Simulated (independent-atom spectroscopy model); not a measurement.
HfBrN: neutron scattering length density

Material: HfBrN, density 7.141 g/cm³ (from a cell in the Crystallography Open Database). Calculated from tabulated bound coherent scattering lengths (real part) and cross sections, with absorption scaled as 1/v; nuclear scattering only. The compound holds a resonant absorber, so the scattering length and the 1/v rule are uncertain.

Wavelength 1.54 Å.

* Scattering length density: 3.78 × 10⁻⁶ Å⁻²
* Critical q: 0.0138 Å⁻¹
* Absorption coefficient: 1.53 cm⁻¹
* Incoherent coefficient: 0.0505 cm⁻¹
* N × coherent cross section (no crystal structure): 0.385 cm⁻¹
* 1/e length, absorption and incoherent: 6.34 mm
* X-ray scattering length density at Cu Kα (rₑNΣf₁, Henke): 47.7 × 10⁻⁶ Å⁻²
